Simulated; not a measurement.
Task: Monolayer BrGe (capped honeycomb (chair)-type, P-3m1 in the vacuum cell, 4 atoms) is relaxed with r²SCAN+D4 (plane waves, PAW). What in-plane lattice and thickness result?

Result: a = 4.110 Å; 5.33 Å between the outermost nuclei.

Band gap: 0.40 eV (direct). Valence-band maximum: at Γ. Ionisation potential (Kohn–Sham): 5.86 eV. Electron affinity (Kohn–Sham): 5.46 eV. Electron effective mass, in the valley at Γ: 0.030 mₑ. Electron effective mass with spin–orbit coupling, in the valley at Γ: 0.027 mₑ. Gap with spin–orbit coupling: 0.27 eV. HSE06 ionisation potential: 6.16 eV. Bader charges: Ge +0.43, Br -0.43 e.

The layer was typed in or built on a layer type; whether it exists free-standing was not checked. The r²SCAN+D4 relaxation kept the symmetry of its start; whether a distortion lowers the energy is not shown. Scalar-relativistic: spin–orbit coupling is off unless named, which matters more the heavier the elements.

Potentials: the later of the program's two PAW sets.
